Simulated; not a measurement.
CdTe:
```cif
data_CdTe
_chemical_formula_sum 'Cd1 Te1'
_space_group_name_H-M_alt 'P 1'
_space_group_IT_number 1
_cell_length_a 4.58897
_cell_length_b 4.58897
_cell_length_c 4.58897
_cell_angle_alpha 60.000
_cell_angle_beta 60.000
_cell_angle_gamma 60.000
loop_
_space_group_symop_operation_xyz
  'x, y, z'
loop_
_atom_site_label
_atom_site_type_symbol
_atom_site_fract_x
_atom_site_fract_y
_atom_site_fract_z
_atom_site_occupancy
Cd1 Cd 0.00000 0.00000 0.00000 1
Te1 Te 0.75000 0.75000 0.75000 1
```

Relaxed with PBEsol.

Task: Give the optical modes at the zone centre with their infrared activity from DFPT, PBEsol in a plane-wave PAW code.

Result: Transverse frequencies, without the LO–TO term; a row sums one degenerate level.

| ω (cm⁻¹) | degeneracy | IR ((D/Å)²/amu) | activity | symmetry |
|---|---|---|---|---|
| 141 | 3 | 5.55 | IR | T2 |

Space group F-43m (zinc blende). The PBEsol relaxation kept the symmetry of its start; of distortions, only those at the zone centre were tested. Spin–orbit coupling is left out wherever it is not named.

Potentials: the earlier of the program's two PAW sets. The files were generated under PBE; for other functionals the program regenerates the frozen cores, and for LDA and PBEsol the local potential too.
